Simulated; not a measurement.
AlN (wurtzite, space group No. 186) at seven volumes, plane-wave PAW PBE, shape and atoms relaxed at each. One row is withheld.

| V (Å³/atom) | P (GPa) | gap on the k-mesh (eV) |
|---|---|---|
| 9.687 | 21.77 | 4.82 |
| 10.007 | 13.43 | 4.55 |
| 10.326 | 6.22 | 4.29 |
| 10.646 | 0.00 | 4.03 |
| 10.965 | -5.38 | 3.79 |
| 11.284 | ? | ? |
| 11.604 | -14.03 | 3.33 |

**Question.** Fit the shown pressures and predict the withheld one.

**Answer.** P = (3/2)B₀(x^(7/2) − x^(5/2))[1 + (3/4)(B′ − 4)(x − 1)] with x = (V₀/V)^(2/3). Least squares on the six rows gives V₀ = 10.646 Å³/atom, B₀ = 192 GPa, B′ = 3.86. At V = 11.284, x = 0.9619 and P = -9.99 GPa. The run itself gave -10.03 GPa.

**Question.** Do the same for the gap.

**Answer.** A parabola in y = ln(V/V₀) gives E_g = 4.03 + (-8.3)y + (1)y² eV; at y = 0.0582 that is 3.56 eV. The run gave 3.55 eV.

Space group P6_3mc (wurtzite). The cell was relaxed with PBE under the symmetry of its start.

Potentials: the later of the program's two PAW sets.
